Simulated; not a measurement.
**Property card for Ga**

Ga:
```cif
data_Ga8
_chemical_formula_sum 'Ga8'
_space_group_name_H-M_alt 'Fd-3m :1'
_space_group_IT_number 227
_space_group_name_Hall 'F 4d 2 3 -1d'
_cell_length_a 5.75855
_cell_length_b 5.75855
_cell_length_c 5.75855
_cell_angle_alpha 90.000
_cell_angle_beta 90.000
_cell_angle_gamma 90.000
loop_
_atom_site_label
_atom_site_type_symbol
_atom_site_symmetry_multiplicity
_atom_site_Wyckoff_symbol
_atom_site_fract_x
_atom_site_fract_y
_atom_site_fract_z
_atom_site_occupancy
Ga1 Ga 8 b 0.50000 0.50000 0.50000 1
```
(The calculation used a cell of 2 atoms; values per cell refer to that cell.)

Space group Fd-3m (No. 227), diamond; conventional cell a = b = c = 5.759 Å, α = β = γ = 90.00°.

Method: plane-wave PAW PBEsol. Structure relaxed to zero pressure with the same functional. Other levels are named where they apply.

### Cell and energy

- Volume per atom = 23.87 Å³
- Density = 4.85 g/cm³

### Electronic structure

Electronic character: metallic (no gap)
Density of states at the Fermi level: 0.64 states/eV per atom (mean over ±0.08 eV)
Gap with spin–orbit coupling: none (metallic)

### Mechanics

- Bulk modulus (Birch–Murnaghan fit) = 44.3 GPa
- Pressure derivative B′ = 4.8
- Elastic constants (relaxed ions, GPa) = C11 = 29.7, C12 = 50.4, C44 = -25.0
- Mechanical stability = unstable (C has a negative eigenvalue)

### Phonons

- Highest zone-centre frequency = 180 cm^-1
- Zone-centre stability = no imaginary mode at Γ

The start of the workflow was typed in or built on a structure type; neither database checked (COD, Materials Project) lists it. It is not the phase usual at ambient conditions (space group No. 64). The PBEsol relaxation kept the symmetry of its start. The volume moved by -22 % from the start of the relaxation. As this level gives no gap, shear constants depend on the k-mesh and smearing (Fermi–Dirac, 0.1 eV here). As this level gives no gap, phonon frequencies hold no LO–TO term and depend on the k-mesh and smearing (Fermi–Dirac, 0.1 eV here). Scalar-relativistic: spin–orbit coupling is off unless named, which matters more the heavier the elements.

Potentials: the earlier of the program's two PAW sets. The files were generated under PBE; for other functionals the program regenerates the frozen cores, and for LDA and PBEsol the local potential too.
